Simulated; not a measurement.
According to DFT-PBE with PAW potentials, V$_{2}$GeB$_{2}$ in the hexagonal phase (P-6m2; V on 2h, Ge on 1a, B on 1b, B on 1f) relaxes to a = 3.012 Å, c = 6.749 Å. Against the elements it lies at -0.61 eV/atom, with no fitted shifts.

Electronic character: metallic (no gap). The magnetic state found is non-magnetic (starting moments vanished).

The start of the workflow was typed in or built on a structure type; neither database checked (COD, Materials Project) lists it. Its standing as an ambient phase is unchecked. The PBE relaxation kept the symmetry of its start; its stability against distortions is not shown here. The workflow began spin-polarised and lost its moments. The references are the lowest solids computed at this level, not always the standard phases. Scalar-relativistic: spin–orbit coupling is off unless named, which matters more the heavier the elements.

Potentials: the earlier of the program's two PAW sets.
